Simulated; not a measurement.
# Li2Pd: what a change of element does

Computed with an electronic-structure code (plane waves, PAW, 500 eV cutoff): r²SCAN, scalar-relativistic, spin polarisation where moments were expected, Gaussian smearing of 0.05 eV.

Li2Pd was relaxed to zero pressure in the COD cell structure.

The structure is hexagonal, space group P6/mmm (No. 191). The conventional cell has a = 4.228 Å, b = 4.228 Å, c = 2.683 Å, α = 90.00°, β = 90.00°, γ = 120.00°. Li (site symmetry -6m2) has 5 Li at 2.44 to 2.68 Å and 6 Pd at 2.79 Å as nearest neighbours. Around Pd (site symmetry 6/mmm) lie 2 Pd at 2.68 Å and 12 Li at 2.79 Å. Neighbours are those within 15 % of a site's shortest distance, so a longer bond may be listed from one end only.

Results for Li2Pd: a (Å) 4.228, c (Å) 2.683, V (Å³/atom) 13.84, shortest unlike bond (Å) 2.79, gap (eV) metal, B0 (GPa) 51, E_f (eV/atom) -0.34.

**Question.** All Pd is replaced by Pt and the cell relaxed again in the same space group. What comes out?

**Answer.** Li2Pt: a (Å) 4.165, c (Å) 2.664, V (Å³/atom) 13.34, shortest unlike bond (Å) 2.75, gap (eV) metal, B0 (GPa) 67, E_f (eV/atom) -0.55.

The volume changes by −3.7 %, or −1.2 % in mean length, and the shortest unlike bond by -0.04 Å. The bulk modulus goes from 51.0 to 66.6 GPa. The formation energy moves by -0.21 eV/atom, so Li2Pt is the more strongly bound against its own elements. Pt has 32 electrons more than Pd, yet its cell differs by only −3.7 % in volume: the lanthanide contraction and relativistic effects offset the extra shell.

The heavy elements are treated without spin–orbit coupling. All functionals run on datasets generated with PBE. E_f is the formation energy from the elements run alike, at 0 K, without zero-point energy; it is good to about 0.01 eV/atom as a calculation.

All runs used the PAW datasets of the set soft_2.

Wall time of the runs with 3 atoms in the input, where recorded: r2SCAN fixed-volume relaxation (10 runs), 5.7 to 8 s each; r2SCAN single point (2 runs), 11 to 13 s each. They ran on 4 threads of Arm Neoverse V2. Launch command: `dft run input.yaml --threads 4 --pin off --max-ram 7168MiB --backend cpu --events-out ev --progress --plain --runs-dir out`. This isn't a like-for-like benchmark. The hosts were shared, so the times are rough. The program was a development build.
